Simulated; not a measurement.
## Calculated with an electronic-structure code: Rb$_{2}$HgO$_{2}$, vacancy hop by nudged elastic band

The command:

```bash
dft run input.yaml --threads 4 --pin off --max-ram 8192MiB --backend cpu --events-out ev --progress --plain --runs-dir out
```

input.yaml:

```yaml
crystal:
  lattice:
    - [0.0, 8.287346, -2.9e-07]
    - [8.287346, 0.0, -2.9e-07]
    - [2.07183625, 2.07183625, -7.12753815]
  atoms:
    - { symbol: Hg, position: [-0.00029769, -0.00247374, -0.00085637] }
    - { symbol: O, position: [0.07223898, 0.07436906, 0.71926514] }
    - { symbol: O, position: [0.42842781, 0.43204658, 0.27727189] }
    - { symbol: Rb, position: [0.16489663, 0.16514942, 0.33343627] }
    - { symbol: Rb, position: [0.33627819, 0.33512364, 0.66750007] }
    - { symbol: Hg, position: [0.0034432, 0.49931025, 0.00615176] }
    - { symbol: O, position: [0.06660886, 0.5704704, 0.72275921] }
    - { symbol: O, position: [0.42984458, 0.92743152, 0.2847573] }
    - { symbol: Rb, position: [0.16901708, 0.6666589, 0.33459162] }
    - { symbol: Rb, position: [0.3304523, 0.8320677, 0.67001408] }
    - { symbol: Hg, position: [0.49939514, -0.00080636, -0.00130032] }
    - { symbol: O, position: [0.57486828, 0.06742213, 0.72451095] }
    - { symbol: Rb, position: [0.66511205, 0.16618658, 0.33662192] }
    - { symbol: Rb, position: [0.83357317, 0.32935486, 0.66734553] }
    - { symbol: Hg, position: [0.4952725, 0.50237728, 0.0025363] }
    - { symbol: O, position: [0.56998043, 0.56971388, 0.7288742] }
    - { symbol: O, position: [0.92265105, 0.92509564, 0.28385386] }
    - { symbol: Rb, position: [0.66918982, 0.66657558, 0.33242531] }
    - { symbol: Rb, position: [0.8296959, 0.83602277, 0.66631237] }
kpoints:
  mp_grid: { grid: [2, 2, 2] }
magnetization:
  spin_polarized: false
scf:
  occupations: { method: gaussian, width: 0.1 }
hamiltonian:
  pseudopotentials: { kind: paw }
  xc: pbe
basis:
  ecutwfc: 420
neb:
  images: 3
  relax_end_points: true
  climbing: true
  f_tol: 0.1
  max_iterations: 40
  order_check: false
  final_atoms:
    - { symbol: Hg, position: [-0.00029769, -0.00247374, -0.00085637] }
    - { symbol: O, position: [0.07223898, 0.07436906, 0.71926514] }
    - { symbol: O, position: [0.42842781, 0.43204658, 0.27727189] }
    - { symbol: Rb, position: [0.16489663, 0.16514942, 0.33343627] }
    - { symbol: Rb, position: [0.33627819, 0.33512364, 0.66750007] }
    - { symbol: Hg, position: [0.0034432, 0.49931025, 0.00615176] }
    - { symbol: O, position: [0.06660886, 0.5704704, 0.72275921] }
    - { symbol: O, position: [0.42984458, 0.92743152, 0.2847573] }
    - { symbol: Rb, position: [0.16901708, 0.6666589, 0.33459162] }
    - { symbol: Rb, position: [0.3304523, 0.8320677, 0.67001408] }
    - { symbol: Hg, position: [0.49939514, -0.00080636, -0.00130032] }
    - { symbol: O, position: [0.57486828, 0.06742213, 0.72451095] }
    - { symbol: Rb, position: [0.66511205, 0.16618658, 0.33662192] }
    - { symbol: Rb, position: [0.83357317, 0.32935486, 0.66734553] }
    - { symbol: Hg, position: [0.4952725, 0.50237728, 0.0025363] }
    - { symbol: O, position: [0.92978656, 0.42971422, 0.27827212] }
    - { symbol: O, position: [0.92265105, 0.92509564, 0.28385386] }
    - { symbol: Rb, position: [0.66918982, 0.66657558, 0.33242531] }
    - { symbol: Rb, position: [0.8296959, 0.83602277, 0.66631237] }
```

Origin of the cell: a database entry, scaled a little.

The cell is 2×2×1 cells of Rb2HgO2 with one O taken out; atom 16 (O) hops into the empty site, 4.35 Å away before the end points are relaxed. All atoms were shaken by about 0.02 Å first.

Output (shortened):

```
Warning: neb: disabling space-group detection — the band's intermediate images generally break the endpoint symmetry, so no spatial operation reduces the k-mesh or symmetrises the density, ex […]
Pseudopotentials: kind: paw
Pseudopotential: Hg, paw, valence charge 20, recommended cutoff 420 eV (normal), Hg.paw
Pseudopotential: O, paw, valence charge 6, recommended cutoff 420 eV (normal), O.paw
Pseudopotential: Rb, paw, valence charge 9, recommended cutoff 420 eV (normal), Rb.paw
Functional definition: PBE
  exchange = pbe_x(kappa = kappa, mu = beta*pi^2/3)
  correlation = pbe_c(beta = beta)
parallel-image band execution: 3 concurrent image workers
NEB image 0
Crystal: 19 atoms, lattice volume = 489.520 Å³
Basis set: ecut = 420 eV, 9557 PW (Γ), exchange–correlation on 120×120×108 points (8 copies of the dense FFT grid, shifted against one another)
[… 9 lines left out …]
Initial density: superposition of atomic densities (neutral atoms: chi_scale 0, normalization atom), corrected by the library's trained network
Functional: x = pbe(κ = 0.804, μ = 0.219515), c = pbe(β = 0.066725)
SCF iter   1: F=—  HF=-85365.636942 eV  Δρ=3.64e-3  dr2=9.58e-2  defer=17
SCF iter   2: F=—  HF=-85365.623158 eV  Δρ=2.83e-3  dr2=4.20e-2  defer=18
SCF iter   3: F=—  HF=-85365.618247 eV  Δρ=1.35e-3  dr2=1.81e-2  defer=18
[… 5 lines left out …]
SCF iter   9: F=—  HF=-85365.615326 eV  Δρ=8.78e-6  dr2=4.53e-7  defer=29
SCF iter  10: F=—  HF=-85365.615326 eV  Δρ=6.45e-6  dr2=2.00e-7
SCF iter  11: F=-85365.615326 eV  HF=-85365.615326 eV  Δρ=1.85e-6  dr2=2.22e-8
NEB iter   1: max|band force component| = 3.363e0 eV/Å  barrier→ = 5.7953 eV  barrier← = 5.7950 eV  Δτ_max = 0.2000 Å  (75 SCF iters)
NEB iter   2: max|band force component| = 1.727e0 eV/Å  barrier→ = 4.2830 eV  barrier← = 4.2826 eV  Δτ_max = 0.2000 Å  (47 SCF iters)
NEB iter   3: max|band force component| = 2.686e0 eV/Å  barrier→ = 4.0007 eV  barrier← = 4.0003 eV  Δτ_max = 0.0998 Å  (45 SCF iters)
NEB iter   4: max|band force component| = 4.072e-1 eV/Å  barrier→ = 3.4667 eV  barrier← = 3.4664 eV  CI = image 2  Δτ_max = 0.1548 Å  (40 SCF iters)
NEB iter   5: max|band force component| = 2.503e-1 eV/Å  barrier→ = 3.3461 eV  barrier← = 3.3458 eV  CI = image 2  Δτ_max = 0.1485 Å  (38 SCF iters)
NEB iter   6: max|band force component| = 1.176e-1 eV/Å  barrier→ = 3.2764 eV  barrier← = 3.2760 eV  CI = image 2  Δτ_max = 0.0408 Å  (37 SCF iters)
NEB iter   7: max|band force component| = 7.886e-2 eV/Å  barrier→ = 3.2638 eV  barrier← = 3.2635 eV  CI = image 2  Δτ_max = 0.1262 Å  (32 SCF iters)
NEB iter   8: max|band force component| = 2.024e-1 eV/Å  barrier→ = 3.2604 eV  barrier← = 3.2600 eV  CI = image 2  Δτ_max = 0.0638 Å  (10 SCF iters)
NEB iter   9: max|band force component| = 1.421e-1 eV/Å  barrier→ = 3.2522 eV  barrier← = 3.2519 eV  CI = image 2  Δτ_max = 0.0538 Å  (29 SCF iters)
NEB iter  10: max|band force component| = 9.890e-2 eV/Å  barrier→ = 3.2467 eV  barrier← = 3.2464 eV  CI = image 2  Δτ_max = 0.0412 Å  (27 SCF iters)
NEB iter  11: max|band force component| = 1.066e-1 eV/Å  barrier→ = 3.2440 eV  barrier← = 3.2437 eV  CI = image 2  Δτ_max = 0.0297 Å  (8 SCF iters)
NEB iter  12: max|band force component| = 3.072e-2 eV/Å  barrier→ = 3.2431 eV  barrier← = 3.2427 eV  CI = image 2  Δτ_max = 0.0000 Å  (24 SCF iters)
--- NEB band (5 images, 12 band iterations, 412 SCF iterations, 79 more in tests of the images' electronic states and relaxations of end points) ---
  forward barrier  = 3.243066 eV
  backward barrier = 3.242727 eV
  lagrangian_above_aufbau_ev (what the smearing adds, to first order; not taken off the barriers): saddle image -0.001789 eV, end points -0.000000 and -0.000000 eV
  climbing image's point = of an order that was not read
  energies are F+E_penalty+E_count in eV, relative to image 0
  image     s (Å)  Δ vs image 0  max|band force component| (eV/Å)
      0    0.0000      0.000000                                 —
      1    1.4173      0.724154                          3.072e-2
  *   2    2.8352      3.243066                          1.465e-2
      3    4.2510      0.723306                          2.934e-2
      4    5.6665      0.000339                                 —
```

The converged band:

```tsv
image	path over all atoms (Å)	ΔF (eV)	O x	y	z (Å)
0	0.00	0.000	6.20	6.23	-5.14
1	1.42	0.724	5.70	6.64	-4.64
2	2.84	3.243	5.18	7.25	-3.57
3	4.25	0.723	4.66	7.86	-2.51
4	5.67	0.000	4.16	8.27	-2.01
```

Highest image (2), forces in eV/Å:

```xyz
19
Lattice="0.000 8.287 0.000 8.287 0.000 0.000 2.072 2.072 -7.128" Properties=species:S:1:pos:R:3:forces:R:3 pbc="T T T" image=2
Hg   -0.035    0.183   -0.019    0.006    0.004    0.011
O     1.886    2.292   -5.168   -0.006   -0.008   -0.002
O     4.261    3.926   -1.835   -0.005   -0.004   -0.004
Rb    2.134    2.057   -2.438    0.000    0.001   -0.001
Rb    4.128    4.294   -4.630    0.002    0.010    0.011
Hg    4.302    0.034   -0.279   -0.004   -0.003    0.001
O     6.100    2.287   -5.315    0.001    0.004    0.003
O     8.472    3.923   -1.984    0.007    0.007    0.000
Rb    6.231    1.919   -2.520   -0.001   -0.008   -0.015
Rb    8.223    4.158   -4.714    0.002   -0.001    0.006
Hg    0.032    3.959   -0.006    0.001   -0.005   -0.001
O     1.848    6.225   -5.183    0.005    0.006    0.003
Rb    2.329    6.245   -2.479   -0.011   -0.006   -0.002
Rb    3.918    8.543   -5.329    0.002   -0.004   -0.013
Hg    3.991    4.106    0.258   -0.005    0.006   -0.008
O     5.179    7.251   -3.574   -0.002    0.001    0.003
O     8.509    8.276   -1.969   -0.001   -0.005   -0.005
Rb    6.441    5.960   -1.817   -0.002    0.000    0.004
Rb    8.029    8.255   -4.673    0.012    0.007    0.008
```

Barrier of this path: 3.24 eV forwards, 3.24 eV backwards, after 12 band iterations.

Caveats: no spin-orbit coupling, though heavy elements are present; the k mesh is coarse if the cell is a metal; a small cell with a neutral vacancy and no spin, whose shape can make like sites unlike; the cell is held at a rescaled volume, and strain moves barriers; the hop was drawn among near neighbours and need not be the easiest path; few images and a loose tolerance, and neither the top nor the ends were tested for their order.

Time: 7.4 min on 4 threads of Arm Neoverse V1, with other jobs on the host, peak memory 2.4 GiB, from the program's own first density.
